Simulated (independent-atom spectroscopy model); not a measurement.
Angle-resolved photoemission from 5.2 nm Ni on SiC

Simulated: angle-resolved photoelectron peak ratio of a uniform film on a substrate, with effective attenuation lengths from TPP-2M inelastic mean free paths (nominal band gaps) corrected for elastic scattering by the single-scattering albedo, Dirac-Hartree-Slater cross sections, magic-angle geometry in the dipole approximation. Angles are from the surface normal. Film Ni (8.83 g/cm³) on SiC (3.21 g/cm³), photon energy 5414.7 eV, peaks Ni 2s (film) and Si 1s (substrate).

Attenuation lengths: 4.47 nm for the film peak in the film, 3.71 nm for the substrate peak in the film and 5.94 nm in the substrate.

The ratio is R = R∞·[1 − exp(−d/(L_f cos θ))]/exp(−d/(L_s cos θ)), with L_f and L_s the first two lengths and R∞ = 0.9301 the ratio of the bulk signals, which holds the third.

```csv
emission angle (°),film/substrate ratio
0,2.60
10,2.67
20,2.93
30,3.47
40,4.52
45,5.44
50,6.88
55,9.29
```
